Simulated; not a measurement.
Input file for the program:

Input:
```yaml
crystal:
  lattice:
    - [3.768604963, 0.0, 0.0]
    - [-1.8843024815, 3.2637076348, 0.0]
    - [0.0, 0.0, 12.2347188337]
  atoms:
    - { symbol: Na, position: [0.0, 0.0, 0.0] }
    - { symbol: Na, position: [0.0, 0.0, 0.5] }
    - { symbol: Na, position: [0.3333333333, 0.6666666667, 0.25] }
    - { symbol: Na, position: [0.6666666667, 0.3333333333, 0.75] }
kpoints:
  mp_grid: { grid: [13, 13, 4] }
  band_path:
    path:
      - [[0.0, 0.0, 0.0], [0.5, 0.0, 0.0], [0.3333333333, 0.3333333333, 0.0], [0.0, 0.0, 0.0], [0.0, 0.0, 0.5], [0.5, 0.0, 0.5], [0.3333333333, 0.3333333333, 0.5], [0.0, 0.0, 0.5]]  # Γ-M-K-Γ-A-L-H-A
      - [[0.5, 0.0, 0.5], [0.5, 0.0, 0.0]]  # L-M
      - [[0.3333333333, 0.3333333333, 0.5], [0.3333333333, 0.3333333333, 0.0]]  # H-K
    npoints: 12
hamiltonian:
  xc: r2scan
  dispersion: d4
  pseudopotentials: { kind: paw }
scf:
  n_extra_bands: 8
  convergence: { dr2_threshold: 0.0000000001 }
  occupations: { method: gaussian, width: 0.1 }
checkpoint: { write: metal.run }
output:
  forces: true
  stress: true
  eigenvalues: true
  cutoff_correction: 700 eV
  dos:
    e_range: [-15.0, 12.0]
    de: 0.05
    nscf_kmesh: { grid: [19, 19, 5] }
    projected: { site_lists: { cell: [Na] } }
```

Output (shortened):

```
Pseudopotential: Na, paw, valence charge 9
Functional definition: r2SCAN
Crystal: 4 atoms, lattice volume = 150.482 Å³
Basis set: ecut = 500 eV, 3789 PW (Γ), exchange–correlation on 120×120×360 points (64 copies of the dense FFT grid, shifted against one another)
Bands: 26, of which v1, the nominal top of the filled ones, is band 18 counted from 1 (17 counted from 0)
Symmetry: 24 space group operations
Space group: P63/mmc (ITA 194), of the structure as read, at distance tolerance 5.3e-5 Å
k-points: 63 of 676
SCF iter   1: F=—  HF=-5954.488918 eV  |F-HF|=—  |Δ(HF+E_count)|=         —  Δρ=7.15e-3  dr2=3.42e-2  dr2_τ=4.61e-4  ethr=1.77e-3  ⟨swp⟩=6.1  Hψ=6718  notcnv=0  defer=42
preconditioner: auto → Kerker (q_TF=auto, 2.150 Å⁻¹)
SCF iter   2: F=—  HF=-5954.469902 eV  |F-HF|=—  |Δ(HF+E_count)|=   1.90e-2  Δρ=2.38e-3  dr2=4.48e-3  dr2_τ=1.23e-3  ethr=9.51e-5  ⟨swp⟩=2.0  Hψ=3608  notcnv=0  defer=124
SCF iter   3: F=—  HF=-5954.470645 eV  |F-HF|=—  |Δ(HF+E_count)|=   7.44e-4  Δρ=6.19e-4  dr2=3.67e-4  dr2_τ=7.19e-5  ethr=1.24e-5  ⟨swp⟩=2.0  Hψ=2631  notcnv=0  defer=124
SCF iter   4: F=—  HF=-5954.471164 eV  |F-HF|=—  |Δ(HF+E_count)|=   5.19e-4  Δρ=8.10e-5  dr2=1.55e-5  dr2_τ=7.11e-7  ethr=1.02e-6  ⟨swp⟩=2.1  Hψ=1851  notcnv=0  defer=124
SCF iter   5: F=—  HF=-5954.471168 eV  |F-HF|=—  |Δ(HF+E_count)|=   4.45e-6  Δρ=2.36e-5  dr2=1.73e-6  dr2_τ=4.20e-8  ethr=4.31e-8  ⟨swp⟩=1.8  Hψ=1637  notcnv=0  defer=124
SCF iter   6: F=—  HF=-5954.471182 eV  |F-HF|=—  |Δ(HF+E_count)|=   1.39e-5  Δρ=5.28e-6  dr2=3.31e-8  dr2_τ=3.44e-9  ethr=4.82e-9  ⟨swp⟩=2.0  Hψ=1728  notcnv=0  defer=124
SCF iter   7: F=—  HF=-5954.471182 eV  |F-HF|=—  |Δ(HF+E_count)|=   5.25e-8  Δρ=1.61e-6  dr2=4.06e-9  dr2_τ=8.75e-11  ethr=9.18e-11  ⟨swp⟩=2.0  Hψ=2597  notcnv=0  defer=124
SCF iter   8: F=—  HF=-5954.471182 eV  |F-HF|=—  |Δ(HF+E_count)|=  5.28e-10  Δρ=5.54e-7  dr2=7.90e-10  dr2_τ=1.20e-11  ethr=1.13e-11  ⟨swp⟩=2.0  Hψ=2485  notcnv=0  defer=124
SCF iter   9: F=-5954.471182 eV  HF=-5954.471182 eV  |F-HF|=3.27e-11  |Δ(HF+E_count)|=  6.91e-11  Δρ=2.21e-7  dr2=5.55e-11  dr2_τ=4.98e-12  ethr=1.00e-12  ⟨swp⟩=8.0  Hψ=8026  notcnv=0
SCF 1 converged in 9 iterations: F = -5954.471182 eV  dr2 = 5.55e-11
NSCF: frozen V_eff on 111 k-points
NSCF: frozen V_eff on 120 k-points
SCF converged after 9 iterations
Free energy (F): -5954.471182 eV
Harris-Foulkes:  -5954.471182 eV  (|F-HF|=3.27e-11)
Internal energy: -5954.458780 eV  (E = F + TS)
E sigma→0 (E₀):  -5954.464981 eV
Entropy (-TS):   -0.012403 eV (-3.101 meV/atom)
Estimated correction to a cutoff of 700 eV: -0.001939 eV
Fermi energy:    1.714742 eV
--- Per-component energies (eV) ---
  E_band       = -1010.881655
  E_kinetic    = 480.472269
  E_local      = -5800.050484  (includes V_loc(G=0)·N_el)
  E_nonlocal   = 463.599217
  E_hartree    = 2126.281277
  E_xc         = -142.904776
  E_vxc        = -215.070276  (∫ρ·V_xc dr)
  E_paw        = -1071.006066  (= ΣΔE_a)
  E_vpaw       = -211.775181  (= ΣTr[D̂ρ^β])
  E_aug_tail   = -0.000005  (compensation charges beyond the density's cutoff)
  E_vtau       = 19.380155  (kinetic-family band-sum trace: ∫τ·v_τ [+ j·A + Jᵃ·Aᵃ] dr)
  E_ewald      = -2010.727186
  E_disp       = -0.017956  (pairwise vdW)
  E_core_change = -0.105069  (= ΣΔE_core)
  E_smearing   = -0.012403  (= −TS)
  E_closure    = 0.000000  (closes the sum)
  Σ components = -5954.471182   (vs F -5954.471182, Δ=0.00e0)
  [band-id]    e_kinetic+e_local+e_nonlocal+2·e_hartree+e_vxc+e_vpaw+e_augmentation_tail+e_vtau = -1010.881750   (vs E_band -1010.881655, Δ=-9.53e-5)
--- Forces (eV/Å), atoms counted from 1 ---
  atom   1  Na     0.00000000     0.00000000     0.00000000
  atom   2  Na     0.00000000     0.00000000     0.00000000
  atom   3  Na     0.00000000     0.00000000     0.00000000
  atom   4  Na     0.00000000     0.00000000     0.00000000
  max |Σ_I F_I| component: 1.45e-19 eV/Å
--- Stress (GPa, compression-positive) ---
        0.014254       0.000000       0.000000
        0.000000       0.014254       0.000000
        0.000000       0.000000       0.011435
  P = ⅓ Tr σ = 0.0133 GPa (0.133 kbar)
--- Band table (eV; the first three rows and the last of 63) ---
  k-point 0: bands = ["-53.8265", "-53.8256", "-53.8256", "-53.8247", "-24.2557", "-24.2384", "-24.2383", "-24.2255", "-24.2255", "-24.2231", "-24.2231", "-24.2231", "-24.2231", "-24.2209", "-24.2207", "-24.2207", "-1.7716", "-0.6705", "-0.6704", "2.2241", …
  k-point 1: bands = ["-53.8264", "-53.8259", "-53.8252", "-53.8248", "-24.2544", "-24.2450", "-24.2317", "-24.2254", "-24.2254", "-24.2240", "-24.2240", "-24.2222", "-24.2222", "-24.2222", "-24.2209", "-24.2209", "-1.7021", "-1.1495", "-0.0608", "1.5170", …
  k-point 2: bands = ["-53.8262", "-53.8262", "-53.8250", "-53.8250", "-24.2506", "-24.2506", "-24.2260", "-24.2260", "-24.2248", "-24.2248", "-24.2248", "-24.2248", "-24.2214", "-24.2214", "-24.2214", "-24.2214", "-1.4942", "-1.4942", "0.6737", "0.6737", …
  k-point 62: bands = ["-53.8244", "-53.8244", "-53.8243", "-53.8243", "-24.2474", "-24.2474", "-24.2458", "-24.2458", "-24.2406", "-24.2406", "-24.2385", "-24.2385", "-24.2306", "-24.2306", "-24.2287", "-24.2287", "2.7225", "2.7225", "3.7450", "3.7450", …
```

Cost: around 90 core-seconds (rough) on shared cores.

Space group P6_3/mmc (dhcp (α-La type)). The first step of the workflow began from a Materials Project structure, measured or hypothetical; the Crystallography Open Database files this formula in space group No. 194, but the cells were not matched. It is not the phase usual at ambient conditions (space group No. 229). The r²SCAN+D4 relaxation kept the symmetry of its start; its stability against distortions is not shown here. The pairwise dispersion correction was not fitted to metals.

Potentials: the later of the program's two PAW sets.

The program is a plane-wave DFT code.
